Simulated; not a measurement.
CeS (rock salt, space group No. 225) under volume change, plane-wave PAW PBEsol, scaled uniformly.

```csv
V (Å³/atom),E − E(relaxed) (meV/atom),P (GPa)
19.995,65.3,11.54
20.655,27.3,7.03
21.314,6.4,3.22
21.973,0.0,0.00
22.632,?,?
23.291,?,?
23.951,46.6,-6.97
```

Problem. Some entries are withheld; supply them.

Solution. 
- 23.291, E − E(relaxed) (meV/atom): 21.8
- 23.291, P (GPa): -5.03
- 22.632, E − E(relaxed) (meV/atom): 5.8
- 22.632, P (GPa): -2.72

Problem. What does a third-order Birch–Murnaghan fit give for V₀, B₀ and B′?

Solution. V₀ = 21.97 Å³/atom, B₀ = 98.5 GPa, B′ = 4.6.

Space group Fm-3m (rock salt). The workflow started from an entry of the Crystallography Open Database (COD). Whether it is the stable phase at ambient conditions was not checked. The PBEsol relaxation kept the symmetry of its start; whether a distortion lowers the energy is not shown. The workflow began spin-polarised and lost its moments, so all rows are for a non-magnetic state with itinerant 4f electrons. Real CeS has local 4f moments and a larger measured volume (24.11 Å³/atom), so V₀, B₀ and B′ here describe the non-magnetic state only. The cell computed holds one magnetic atom, so no antiferromagnetic order was within reach. The 4f shell is in the valence. No Hubbard U is applied. Spin–orbit coupling is left out wherever it is not named.

Potentials: the later of the program's two PAW sets.
